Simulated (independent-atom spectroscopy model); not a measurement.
# Neutron scattering length density of ZrSiCuP

Material: ZrSiCuP, density 5.773 g/cm³ (from a DFT-relaxed cell). Computed from tabulated neutron scattering lengths and cross sections; absorption goes as the wavelength, and magnetic scattering is left out.

Wavelength 1 Å.

* Scattering length density: 3.93 × 10⁻⁶ Å⁻²
* Critical q: 0.0141 Å⁻¹
* Absorption coefficient: 0.0390 cm⁻¹
* Incoherent coefficient: 0.00941 cm⁻¹
* N × coherent cross section (no crystal structure): 0.315 cm⁻¹
* 1/e length, absorption and incoherent: 207 mm
* X-ray scattering length density at Cu Kα (rₑNΣf₁, Henke): 44.2 × 10⁻⁶ Å⁻²
